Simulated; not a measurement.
A relaxation of cell and atoms of Mo3Se2S4 on the sites of Zr3Cu4Si2 (No. 189) with the program, at the level PBEsol. It starts from a guessed cell.

```yaml
crystal:
  lattice:
    - [7.8399104, 0.0, 0.0]
    - [-3.9199552, 6.78956157, 0.0]
    - [0.0, 0.0, 4.9346231]
  atoms:
    - { symbol: Mo, position: [0.0, 0.58949567, 0.5] }
    - { symbol: Mo, position: [0.41050433, 0.41050433, 0.5] }
    - { symbol: Mo, position: [0.58949567, 0.0, 0.5] }
    - { symbol: Se, position: [0.66666667, 0.33333333, 0.0] }
    - { symbol: Se, position: [0.33333333, 0.66666667, 0.0] }
    - { symbol: S, position: [0.0, 0.0, 0.5] }
    - { symbol: S, position: [0.24615449, 0.0, 0.0] }
    - { symbol: S, position: [0.75384551, 0.75384551, 0.0] }
    - { symbol: S, position: [0.0, 0.24615449, 0.0] }
kpoints:
  mp_grid: { grid: [6, 6, 4] }
hamiltonian:
  xc: pbesol
scf:
  occupations: { method: fermi_dirac, width: 0.03 }
relax:
  f_tol: 0.01
  cell: {}
  max_steps: 120
```

The trajectory has 15 recorded frames, each with fractional positions and then forces in eV/Å along x, y and z. The last, and any step after a large change of cell, is solved on a basis re-selected at its cell; pressure is positive in compression.

Step 1: energy 0.0 meV/atom from step 1, largest force component 0.751 eV/Å, pressure -19.48 GPa; a = 7.840 Å, b = 7.840 Å, c = 4.935 Å, α = 90.00°, β = 90.00°, γ = 120.00°
```
Mo 0.0000 0.5895 0.5000    -0.114   0.198   0.000
Mo 0.4105 0.4105 0.5000    -0.114  -0.198   0.000
Mo 0.5895 0.0000 0.5000     0.228   0.000   0.000
Se 0.6667 0.3333 0.0000     0.000   0.000   0.000
Se 0.3333 0.6667 0.0000     0.000   0.000   0.000
S  0.0000 0.0000 0.5000     0.000   0.000   0.000
S  0.2462 0.0000 0.0000     0.751   0.000   0.000
S  0.7538 0.7538 0.0000    -0.375  -0.650   0.000
S  0.0000 0.2462 0.0000    -0.375   0.650   0.000
```

Step 2: energy -484.9 meV/atom from step 1, largest force component 0.782 eV/Å, pressure -20.96 GPa; a = 7.511 Å, b = 7.511 Å, c = 4.692 Å, α = 90.00°, β = 90.00°, γ = 120.00°
```
Mo 0.0000 0.5909 0.5000    -0.069   0.119   0.000
Mo 0.4091 0.4091 0.5000    -0.069  -0.119   0.000
Mo 0.5909 0.0000 0.5000     0.138   0.000   0.000
Se 0.6667 0.3333 0.0000     0.000   0.000   0.000
Se 0.3333 0.6667 0.0000     0.000   0.000   0.000
S  0.0000 0.0000 0.5000     0.000   0.000   0.000
S  0.2515 0.0000 0.0000     0.782   0.000   0.000
S  0.7485 0.7485 0.0000    -0.391  -0.677   0.000
S  0.0000 0.2515 0.0000    -0.391   0.677   0.000
```

Step 3: energy -911.1 meV/atom from step 1, largest force component 0.646 eV/Å, pressure -20.74 GPa; a = 7.225 Å, b = 7.225 Å, c = 4.452 Å, α = 90.00°, β = 90.00°, γ = 120.00°
```
Mo 0.0000 0.5912 0.5000     0.010  -0.018   0.000
Mo 0.4088 0.4088 0.5000     0.010   0.018   0.000
Mo 0.5912 0.0000 0.5000    -0.021   0.000   0.000
Se 0.6667 0.3333 0.0000     0.000   0.000   0.000
Se 0.3333 0.6667 0.0000     0.000   0.000   0.000
S  0.0000 0.0000 0.5000     0.000   0.000   0.000
S  0.2567 0.0000 0.0000     0.646   0.000   0.000
S  0.7433 0.7433 0.0000    -0.323  -0.560   0.000
S  0.0000 0.2567 0.0000    -0.323   0.560   0.000
```

Step 4: energy -1249.2 meV/atom from step 1, largest force component 0.376 eV/Å, pressure -18.16 GPa; a = 6.991 Å, b = 6.991 Å, c = 4.211 Å, α = 90.00°, β = 90.00°, γ = 120.00°
```
Mo 0.0000 0.5901 0.5000     0.096  -0.166   0.000
Mo 0.4099 0.4099 0.5000     0.096   0.166   0.000
Mo 0.5901 0.0000 0.5000    -0.192   0.000   0.000
Se 0.6667 0.3333 0.0000     0.000   0.000   0.000
Se 0.3333 0.6667 0.0000     0.000   0.000   0.000
S  0.0000 0.0000 0.5000     0.000   0.000   0.000
S  0.2602 0.0000 0.0000     0.376   0.000   0.000
S  0.7398 0.7398 0.0000    -0.188  -0.326   0.000
S  0.0000 0.2602 0.0000    -0.188   0.326   0.000
```

Step 5: energy -1487.7 meV/atom from step 1, largest force component 0.297 eV/Å, pressure -13.06 GPa; a = 6.825 Å, b = 6.825 Å, c = 3.971 Å, α = 90.00°, β = 90.00°, γ = 120.00°
```
Mo 0.0000 0.5878 0.5000     0.148  -0.257   0.000
Mo 0.4122 0.4122 0.5000     0.148   0.257   0.000
Mo 0.5878 0.0000 0.5000    -0.297   0.000   0.000
Se 0.6667 0.3333 0.0000     0.000   0.000   0.000
Se 0.3333 0.6667 0.0000     0.000   0.000   0.000
S  0.0000 0.0000 0.5000     0.000   0.000   0.000
S  0.2619 0.0000 0.0000     0.079   0.000   0.000
S  0.7381 0.7381 0.0000    -0.040  -0.069   0.000
S  0.0000 0.2619 0.0000    -0.040   0.069   0.000
```

Question: Estimate where the relaxation ends.

Answer:
Step 6: energy -1671.7 meV/atom from step 1, largest force component 0.784 eV/Å, pressure -8.88 GPa; a = 6.856 Å, b = 6.856 Å, c = 3.724 Å, α = 90.00°, β = 90.00°, γ = 120.00°
```
Mo 0.0000 0.5679 0.5000     0.392  -0.679   0.000
Mo 0.4321 0.4321 0.5000     0.392   0.679   0.000
Mo 0.5679 0.0000 0.5000    -0.784   0.000   0.000
Se 0.6667 0.3333 0.0000     0.000   0.000   0.000
Se 0.3333 0.6667 0.0000     0.000   0.000   0.000
S  0.0000 0.0000 0.5000     0.000   0.000   0.000
S  0.2635 0.0000 0.0000     0.178   0.000   0.000
S  0.7365 0.7365 0.0000    -0.089  -0.154   0.000
S  0.0000 0.2635 0.0000    -0.089   0.154   0.000
```

Step 7: energy -1834.7 meV/atom from step 1, largest force component 0.766 eV/Å, pressure -1.67 GPa; a = 6.856 Å, b = 6.856 Å, c = 3.483 Å, α = 90.00°, β = 90.00°, γ = 120.00°
```
Mo 0.0000 0.5612 0.5000     0.383  -0.663   0.000
Mo 0.4388 0.4388 0.5000     0.383   0.663   0.000
Mo 0.5612 0.0000 0.5000    -0.766   0.000   0.000
Se 0.6667 0.3333 0.0000     0.000   0.000   0.000
Se 0.3333 0.6667 0.0000     0.000   0.000   0.000
S  0.0000 0.0000 0.5000     0.000   0.000   0.000
S  0.2654 0.0000 0.0000     0.118   0.000   0.000
S  0.7346 0.7346 0.0000    -0.059  -0.102   0.000
S  0.0000 0.2654 0.0000    -0.059   0.102   0.000
```

Step 8: energy -1991.0 meV/atom from step 1, largest force component 0.825 eV/Å, pressure +3.48 GPa; a = 6.992 Å, b = 6.992 Å, c = 3.241 Å, α = 90.00°, β = 90.00°, γ = 120.00°
```
Mo 0.0000 0.5541 0.5000     0.413  -0.715   0.000
Mo 0.4459 0.4459 0.5000     0.413   0.715   0.000
Mo 0.5541 0.0000 0.5000    -0.825   0.000   0.000
Se 0.6667 0.3333 0.0000     0.000   0.000   0.000
Se 0.3333 0.6667 0.0000     0.000   0.000   0.000
S  0.0000 0.0000 0.5000     0.000   0.000   0.000
S  0.2686 0.0000 0.0000     0.139   0.000   0.000
S  0.7314 0.7314 0.0000    -0.069  -0.120   0.000
S  0.0000 0.2686 0.0000    -0.069   0.120   0.000
```

Step 9: energy -2084.1 meV/atom from step 1, largest force component 0.704 eV/Å, pressure +11.50 GPa; a = 7.237 Å, b = 7.237 Å, c = 3.007 Å, α = 90.00°, β = 90.00°, γ = 120.00°
```
Mo 0.0000 0.5303 0.5000     0.184  -0.319   0.000
Mo 0.4697 0.4697 0.5000     0.184   0.319   0.000
Mo 0.5303 0.0000 0.5000    -0.368   0.000   0.000
Se 0.6667 0.3333 0.0000     0.000   0.000   0.000
Se 0.3333 0.6667 0.0000     0.000   0.000   0.000
S  0.0000 0.0000 0.5000     0.000   0.000   0.000
S  0.2738 0.0000 0.0000    -0.704   0.000   0.000
S  0.7262 0.7262 0.0000     0.352   0.609   0.000
S  0.0000 0.2738 0.0000     0.352  -0.609   0.000
```

Step 10: energy -2170.4 meV/atom from step 1, largest force component 0.491 eV/Å, pressure +6.51 GPa; a = 7.354 Å, b = 7.354 Å, c = 3.046 Å, α = 90.00°, β = 90.00°, γ = 120.00°
```
Mo 0.0000 0.5048 0.5000     0.245  -0.425   0.000
Mo 0.4952 0.4952 0.5000     0.245   0.425   0.000
Mo 0.5048 0.0000 0.5000    -0.491   0.000   0.000
Se 0.6667 0.3333 0.0000     0.000   0.000   0.000
Se 0.3333 0.6667 0.0000     0.000   0.000   0.000
S  0.0000 0.0000 0.5000     0.000   0.000   0.000
S  0.2584 0.0000 0.0000    -0.186   0.000   0.000
S  0.7416 0.7416 0.0000     0.093   0.161   0.000
S  0.0000 0.2584 0.0000     0.093  -0.161   0.000
```

Step 11: energy -2206.4 meV/atom from step 1, largest force component 0.640 eV/Å, pressure +3.89 GPa; a = 7.489 Å, b = 7.489 Å, c = 3.086 Å, α = 90.00°, β = 90.00°, γ = 120.00°
```
Mo 0.0000 0.4799 0.5000    -0.215   0.373   0.000
Mo 0.5201 0.5201 0.5000    -0.215  -0.373   0.000
Mo 0.4799 0.0000 0.5000     0.431   0.000   0.000
Se 0.6667 0.3333 0.0000     0.000   0.000   0.000
Se 0.3333 0.6667 0.0000     0.000   0.000   0.000
S  0.0000 0.0000 0.5000     0.000   0.000   0.000
S  0.2505 0.0000 0.0000    -0.640   0.000   0.000
S  0.7495 0.7495 0.0000     0.320   0.554   0.000
S  0.0000 0.2505 0.0000     0.320  -0.554   0.000
```

Step 12: energy -2212.2 meV/atom from step 1, largest force component 0.253 eV/Å, pressure -0.61 GPa; a = 7.775 Å, b = 7.775 Å, c = 3.021 Å, α = 90.00°, β = 90.00°, γ = 120.00°
```
Mo 0.0000 0.4746 0.5000     0.103  -0.179   0.000
Mo 0.5254 0.5254 0.5000     0.103   0.179   0.000
Mo 0.4746 0.0000 0.5000    -0.207   0.000   0.000
Se 0.6667 0.3333 0.0000     0.000   0.000   0.000
Se 0.3333 0.6667 0.0000     0.000   0.000   0.000
S  0.0000 0.0000 0.5000     0.000   0.000   0.000
S  0.2465 0.0000 0.0000     0.253   0.000   0.000
S  0.7535 0.7535 0.0000    -0.127  -0.219   0.000
S  0.0000 0.2465 0.0000    -0.127   0.219   0.000
```

Step 13: energy -2217.1 meV/atom from step 1, largest force component 0.145 eV/Å, pressure -0.76 GPa; a = 7.672 Å, b = 7.672 Å, c = 3.073 Å, α = 90.00°, β = 90.00°, γ = 120.00°
```
Mo 0.0000 0.4758 0.5000     0.048  -0.082   0.000
Mo 0.5242 0.5242 0.5000     0.048   0.082   0.000
Mo 0.4758 0.0000 0.5000    -0.095   0.000   0.000
Se 0.6667 0.3333 0.0000     0.000   0.000   0.000
Se 0.3333 0.6667 0.0000     0.000   0.000   0.000
S  0.0000 0.0000 0.5000     0.000   0.000   0.000
S  0.2469 0.0000 0.0000     0.145   0.000   0.000
S  0.7531 0.7531 0.0000    -0.073  -0.126   0.000
S  0.0000 0.2469 0.0000    -0.073   0.126   0.000
```

Step 14: energy -2217.5 meV/atom from step 1, largest force component 0.001 eV/Å, pressure +0.04 GPa; a = 7.655 Å, b = 7.655 Å, c = 3.068 Å, α = 90.00°, β = 90.00°, γ = 120.00°
```
Mo 0.0000 0.4765 0.5000     0.000   0.001   0.000
Mo 0.5235 0.5235 0.5000     0.000  -0.001   0.000
Mo 0.4765 0.0000 0.5000     0.001   0.000   0.000
Se 0.6667 0.3333 0.0000     0.000   0.000   0.000
Se 0.3333 0.6667 0.0000     0.000   0.000   0.000
S  0.0000 0.0000 0.5000     0.000   0.000   0.000
S  0.2479 0.0000 0.0000     0.000   0.000   0.000
S  0.7521 0.7521 0.0000     0.000   0.000   0.000
S  0.0000 0.2479 0.0000     0.000   0.000   0.000
```

Step 15: energy -2217.1 meV/atom from step 1, largest force component 0.001 eV/Å, pressure +0.04 GPa; a = 7.655 Å, b = 7.655 Å, c = 3.068 Å, α = 90.00°, β = 90.00°, γ = 120.00°
```
Mo 0.0000 0.4765 0.5000    -0.001   0.001   0.000
Mo 0.5235 0.5235 0.5000    -0.001  -0.001   0.000
Mo 0.4765 0.0000 0.5000     0.001   0.000   0.000
Se 0.6667 0.3333 0.0000     0.000   0.000   0.000
Se 0.3333 0.6667 0.0000     0.000   0.000   0.000
S  0.0000 0.0000 0.5000     0.000   0.000   0.000
S  0.2479 0.0000 0.0000     0.000   0.000   0.000
S  0.7521 0.7521 0.0000     0.000   0.000   0.000
S  0.0000 0.2479 0.0000     0.000   0.000   0.000
```

In 14 steps the volume changed by -40.7 %; between the first SCF and the last, each on a basis chosen for its cell, the energy fell by 2217 meV an atom. At the end: the symmetry is P-62m (No. 189, hexagonal); conventional cell a = 7.655 Å, c = 3.068 Å, 17.30 Å³ an atom. Mo is surrounded by 2 S at 2.33 Å and 4 Se at 2.70 Å; Se is surrounded by 6 Mo at 2.70 Å; S is surrounded by 6 S at 2.44 Å; S is surrounded by 2 Mo at 2.33 Å and 2 S at 2.44 Å.

Command: `dft run input.yaml --threads 4 --pin off --max-ram 4608MiB --backend cpu --events-out ev --progress --plain --runs-dir out`. It took 100 s on 4 threads of Arm Neoverse V2, with other jobs on the host, load about 0.9 per core; peak host memory 0.77 GiB.

The calculation is spin-unpolarised, and the structure need not be a phase that has been made.

Overlapping bands make a metal at that level, for which these meshes are coarse; small forces, stresses and energy differences are uncertain. A small overlap in a semilocal functional can be an artefact that a hybrid or GW lifts.
